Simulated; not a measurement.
The relaxed structure here is a generated cell of VSi2: the first start was made by a random draw of sites in a space group, and the end was not matched to a known phase here, so it may be hypothetical.

A relaxed structure of VSi2. Computed with PBE (plane waves to 420 eV, PAW, scalar-relativistic).

```cif
data_Si2V
_chemical_formula_sum 'Si2 V1'
_space_group_name_H-M_alt 'P 1'
_space_group_IT_number 1
_cell_length_a 3.36333
_cell_length_b 3.36333
_cell_length_c 4.78717
_cell_angle_alpha 90.000
_cell_angle_beta 90.000
_cell_angle_gamma 90.000
loop_
_space_group_symop_operation_xyz
  'x, y, z'
loop_
_atom_site_label
_atom_site_type_symbol
_atom_site_fract_x
_atom_site_fract_y
_atom_site_fract_z
_atom_site_occupancy
Si1 Si 0.50000 0.50000 0.50000 1
Si2 Si 0.50000 0.50000 0.00000 1
V1 V 0.00000 0.00000 0.00000 1
```

Determine the symmetry and give the standard cell with its independent sites.

Space group P4/mmm (No. 123); a = 3.363 Å, b = 3.363 Å, c = 4.787 Å, α = 90.00°, β = 90.00°, γ = 90.00°

```json
[
 {"atom": "Si", "site": "1d", "symmetry": "4/mmm", "x": "0.5000", "y": "0.5000", "z": "0.5000"},
 {"atom": "Si", "site": "1c", "symmetry": "4/mmm", "x": "0.5000", "y": "0.5000", "z": "0.0000"},
 {"atom": "V", "site": "1a", "symmetry": "4/mmm", "x": "0.0000", "y": "0.0000", "z": "0.0000"}
]
```

Give the shortest distances between elements (the closest pairs, up to four, under 3.6 Å).

Si–V 2.38 Å; Si–Si 2.39 Å; V–V 3.36 Å.

```yaml
volume_per_atom: 18.05 Å³
band_gap: zero (metallic)
Density of states at the Fermi level: about 0.85 states/eV/atom (0.05 eV Fermi–Dirac broadening, 14×14×10 k-mesh)
magnetic_moment: net 0.38 μB/atom, ferromagnetic
```

Spin state reached: ferromagnetic (net 0.38 μB/atom), from parallel starting moments; other spin orders were not run from this start.

The run could not lose the symmetry of its start, so the end can be a saddle point.

All atoms sit on sites fixed by symmetry, so only the cell could relax.
